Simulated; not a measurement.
# CmGa, relaxed from a CuAu-type start to space group Pm-3m (read at 0.02 Å)

Method: PBE, scalar-relativistic; collinear spin; PAW, 420 eV, Γ-centred 10×10×10 mesh, 0.05 eV Gaussian smearing; PAW files: the program's generated set soft_2.

```
CELL_PARAMETERS angstrom
3.62387 0.00000 0.00000
0.00000 3.62387 0.00000
0.00000 0.00000 3.61398
ATOMIC_POSITIONS crystal
Cm 0.00000 0.00000 0.00000
Ga 0.50000 0.50000 0.50000
```

The start was a prototype's sites filled with these elements, not a measured cell.

The geometry is fixed. Moments are started on Cm in several ways. q is the propagation vector of an order in a doubled cell, in units of this cell's reciprocal vectors; doubled cells take an equivalent mesh or are counted from a ferromagnetic run in the same cell, unless said otherwise. Energies count from the first row, the state in which the cell was relaxed.

The starts:
- ferromagnetic
- no spin polarisation
- antiparallel, q = (0, 0, 1/2)
- antiparallel, q = (0, 1/2, 0)
- antiparallel, q = (0, 1/2, 1/2)

(1) Which start ends lowest?

Answer:

(1) Lowest, alike within 0.5 meV/atom: antiparallel, q = (0, 0, 1/2); antiparallel, q = (0, 1/2, 0).

```tsv
start	largest typed moment (μB)	ΔE (meV/atom)	gap on the mesh (eV)	P (GPa)	final spin moments (μB)
ferromagnetic	7.44	0.0	metal	0.0	Cm 6.75
no spin polarisation	0.00	2246.8	metal	-7.6	none
antiparallel, q = (0, 0, 1/2)	7.00	-1.8	metal	0.2	Cm 6.78, -6.78
antiparallel, q = (0, 1/2, 0)	7.00	-2.0	metal	0.2	Cm 6.78, -6.78
antiparallel, q = (0, 1/2, 1/2)	7.00	40.3	metal	0.6	Cm 6.74, -6.74
```

The next distinct energy lies only 2.0 meV/atom above the lowest at one geometry; relaxing each state, or a finer mesh, could change the order.

The program noted a lower state or an instability beside: antiparallel, q = (0, 1/2, 1/2). The lower rows of the table may be what it saw.

The row without spin polarisation prices the pairing of the open shell's electrons, not a magnetic ordering energy.

Only orders that fit these small cells were tried, so the real crystal's order may be another.

Without a U the 5f levels of Cm lie too near the Fermi level, so their share of the states there, and what hangs on it, is overstated. Spin–orbit coupling, which matters for such heavy elements, is left out. Site moments are of spin, integrated over atomic spheres.

The open shells may stand above their lowest state.

Wall time of the runs, where recorded: PBE single point (5 runs, 2 to 4 atoms), 11 to 87 s each; PBE fixed-volume relaxation (2 atoms), 50 s. They ran on 2 threads (processor not recorded). The times give a sense of scale, and aren't a controlled comparison. The program was a development build.
